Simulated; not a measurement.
Input file for the program:

Input:
```yaml
crystal:
  lattice:
    - [3.3893017277, 0.0, 0.0]
    - [-1.6946508638, 2.9352213972, 0.0]
    - [0.0, 0.0, 5.4784799831]
  atoms:
    - { symbol: Tl, position: [0.3333333333, 0.6666666667, 0.75] }
    - { symbol: Tl, position: [0.6666666667, 0.3333333333, 0.25] }
kpoints:
  mp_grid: { grid: [14, 14, 8] }
  band_path:
    path:
      - [[0.0, 0.0, 0.0], [0.5, 0.0, 0.0], [0.3333333333, 0.3333333333, 0.0], [0.0, 0.0, 0.0], [0.0, 0.0, 0.5], [0.5, 0.0, 0.5], [0.3333333333, 0.3333333333, 0.5], [0.0, 0.0, 0.5]]  # Γ-M-K-Γ-A-L-H-A
      - [[0.5, 0.0, 0.5], [0.5, 0.0, 0.0]]  # L-M
      - [[0.3333333333, 0.3333333333, 0.5], [0.3333333333, 0.3333333333, 0.0]]  # H-K
    npoints: 12
basis: { xc_grid: 2 }
hamiltonian:
  xc: lda
  pseudopotentials: { paw: { folder: ./paw }, kind: paw }
scf:
  n_extra_bands: 8
  convergence: { dr2_threshold: 0.0000000001 }
  occupations: { method: gaussian, width: 0.1 }
checkpoint: { write: metal.run }
output:
  forces: true
  stress: true
  eigenvalues: true
  cutoff_correction: 700 eV
  dos:
    e_range: [-15.0, 12.0]
    de: 0.05
    nscf_kmesh: { grid: [21, 21, 12] }
    projected: { site_lists: { cell: [Tl] } }
```

Output (shortened):

```
Pseudopotential: Tl, paw, valence charge 13
Functional definition: SPW92
Crystal: 2 atoms, lattice volume = 54.502 Å³
Basis set: ecut = 420 eV, 1087 PW (Γ), exchange–correlation on 48×48×80 points (8 copies of the dense FFT grid, shifted against one another)
Bands: 21, of which v1, the nominal top of the filled ones, is band 13 counted from 1 (12 counted from 0)
Symmetry: 24 space group operations
Space group: P63/mmc (ITA 194), of the structure as read, at distance tolerance 3.8e-5 Å
k-points: 120 of 1568
SCF iter   1: F=—  HF=-22296.497202 eV  |F-HF|=—  |Δ(HF+E_count)|=         —  Δρ=1.79e-2  dr2=2.37e-1  ethr=3.10e-3  ⟨swp⟩=5.8  Hψ=12639  notcnv=0  defer=70
preconditioner: auto → Kerker (q_TF=auto, 2.412 Å⁻¹)
SCF iter   2: F=—  HF=-22296.413485 eV  |F-HF|=—  |Δ(HF+E_count)|=   8.37e-2  Δρ=8.76e-3  dr2=6.07e-2  ethr=9.10e-4  ⟨swp⟩=3.0  Hψ=5182  notcnv=0  defer=238
SCF iter   3: F=—  HF=-22296.390166 eV  |F-HF|=—  |Δ(HF+E_count)|=   2.33e-2  Δρ=2.35e-3  dr2=2.70e-3  ethr=2.33e-4  ⟨swp⟩=2.1  Hψ=4033  notcnv=0  defer=238
SCF iter   4: F=—  HF=-22296.389467 eV  |F-HF|=—  |Δ(HF+E_count)|=   6.98e-4  Δρ=3.08e-4  dr2=5.28e-5  ethr=1.04e-5  ⟨swp⟩=1.7  Hψ=3280  notcnv=0  defer=237
SCF iter   5: F=—  HF=-22296.389472 eV  |F-HF|=—  |Δ(HF+E_count)|=   5.15e-6  Δρ=6.75e-5  dr2=1.94e-6  ethr=2.03e-7  ⟨swp⟩=2.7  Hψ=3860  notcnv=0  defer=237
SCF iter   6: F=—  HF=-22296.389467 eV  |F-HF|=—  |Δ(HF+E_count)|=   5.18e-6  Δρ=1.30e-5  dr2=9.26e-8  ethr=7.48e-9  ⟨swp⟩=2.1  Hψ=3761  notcnv=0  defer=237
SCF iter   7: F=—  HF=-22296.389467 eV  |F-HF|=—  |Δ(HF+E_count)|=   3.65e-8  Δρ=2.55e-6  dr2=3.85e-9  ethr=3.56e-10  ⟨swp⟩=2.7  Hψ=3855  notcnv=0  defer=237
SCF iter   8: F=—  HF=-22296.389467 eV  |F-HF|=—  |Δ(HF+E_count)|=  3.78e-10  Δρ=5.91e-7  dr2=2.58e-10  ethr=1.48e-11  ⟨swp⟩=2.6  Hψ=3889  notcnv=0  defer=237
SCF iter   9: F=-22296.389467 eV  HF=-22296.389467 eV  |F-HF|=3.64e-12  |Δ(HF+E_count)|=  8.00e-11  Δρ=1.19e-7  dr2=8.59e-12  ethr=1.00e-12  ⟨swp⟩=9.1  Hψ=11941  notcnv=0
SCF 1 converged in 9 iterations: F = -22296.389467 eV  dr2 = 8.59e-12
NSCF: frozen V_eff on 111 k-points
NSCF: frozen V_eff on 336 k-points
SCF converged after 9 iterations
Free energy (F): -22296.389467 eV
Harris-Foulkes:  -22296.389467 eV  (|F-HF|=3.64e-12)
Internal energy: -22296.384371 eV  (E = F + TS)
E sigma→0 (E₀):  -22296.386919 eV
Entropy (-TS):   -0.005097 eV (-2.548 meV/atom)
Estimated correction to a cutoff of 700 eV: -0.001102 eV
Fermi energy:    10.974344 eV
--- Per-component energies (eV) ---
  E_band       = 29.796372
  E_kinetic    = 534.935088
  E_local      = -1563.975402  (includes V_loc(G=0)·N_el)
  E_nonlocal   = 636.952016
  E_hartree    = 577.616208
  E_xc         = -370.506001
  E_vxc        = -249.976610  (∫ρ·V_xc dr)
  E_paw        = -19775.556913  (= ΣΔE_a)
  E_vpaw       = -483.371031  (= ΣTr[D̂ρ^β])
  E_aug_tail   = -0.000079  (compensation charges beyond the density's cutoff)
  E_ewald      = -2335.566406
  E_core_change = -0.282882  (= ΣΔE_core)
  E_smearing   = -0.005097  (= −TS)
  E_closure    = 0.000000  (closes the sum)
  Σ components = -22296.389467   (vs F -22296.389467, Δ=0.00e0)
  [band-id]    e_kinetic+e_local+e_nonlocal+2·e_hartree+e_vxc+e_vpaw+e_augmentation_tail = 29.796398   (vs E_band 29.796372, Δ=2.59e-5)
--- Forces (eV/Å), atoms counted from 1 ---
  atom   1  Tl     0.00000000     0.00000000     0.00000000
  atom   2  Tl     0.00000000     0.00000000     0.00000000
  max |Σ_I F_I| component: 0.00e0 eV/Å
--- Stress (GPa, compression-positive) ---
       -0.006225       0.000000       0.000000
        0.000000      -0.006225       0.000000
        0.000000       0.000000       0.007636
  P = ⅓ Tr σ = -0.0016 GPa (-0.016 kbar)
--- Band table (eV; the first three rows and the last of 120) ---
  k-point 0: bands = ["-0.9135", "-0.6391", "-0.6031", "-0.6031", "-0.5433", "-0.5433", "-0.4529", "-0.4529", "-0.0850", "-0.0850", "0.5054", "5.6762", "7.8484", "19.3072", "19.3072", "21.4568", "21.4709", "21.4709", "21.9111", "22.1668", "24.2677"]
  k-point 1: bands = ["-0.9008", "-0.6426", "-0.6185", "-0.6185", "-0.5530", "-0.5530", "-0.4211", "-0.4211", "-0.0915", "-0.0915", "0.5937", "4.9730", "8.7243", "19.3764", "19.3764", "20.7690", "21.3805", "21.3805", "21.4683", "22.1190", "24.2283"]
  k-point 2: bands = ["-0.8649", "-0.6598", "-0.6396", "-0.6396", "-0.5780", "-0.5780", "-0.3533", "-0.3533", "-0.1125", "-0.1125", "0.8669", "3.8692", "10.3453", "18.6611", "19.5790", "19.5790", "21.1207", "21.1207", "21.4792", "21.9888", "24.2238"]
  k-point 119: bands = ["-0.8069", "-0.8069", "-0.5582", "-0.5582", "-0.4439", "-0.4439", "-0.3236", "-0.3236", "-0.0682", "-0.0682", "6.8161", "6.8161", "9.8033", "9.8033", "11.4347", "11.4347", "18.6196", "18.6196", "22.0040", "22.0040", "23.0002"]
```

Cost: very roughly 21 core-seconds on shared cores.

Space group P6_3/mmc (hcp (Mg type)). The cell was relaxed with LDA under the symmetry of its start. Scalar-relativistic: spin–orbit coupling is off unless named, which matters more the heavier the elements.

Potentials: the earlier of the program's two PAW sets. The files were generated under PBE; for other functionals the program regenerates the frozen cores, and for LDA and PBEsol the local potential too.

The program is a plane-wave DFT code.
